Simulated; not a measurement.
SiSe2:
```
SiSe2
1.0
   -3.03926     4.41210     2.90359
    3.03926    -4.41210     2.90359
    3.03926     4.41210    -2.90359
Se Si
4 2
Direct
  0.86758   0.78462   0.65220
  0.36758   0.71538   0.08296
  0.63242   0.28462   0.91704
  0.13242   0.21538   0.34780
  0.75000   0.75000   0.00000
  0.25000   0.25000   0.00000
```

Relaxed with LDA.

Problem. Give charges and volumes of the independent atoms from Bader basins, DFT-LDA with PAW potentials.

Solution. 

```tsv
atom	Bader charge (e)	Bader volume (Å³)
Se1	-0.97	34.3
Si5	+1.93	9.3
```

Space group Ibam. The LDA relaxation kept the symmetry of its start. A crystal of weakly bound chains computed without a dispersion correction: the cell and the soft elastic constants depend strongly on that.

Potentials: the later of the program's two PAW sets.
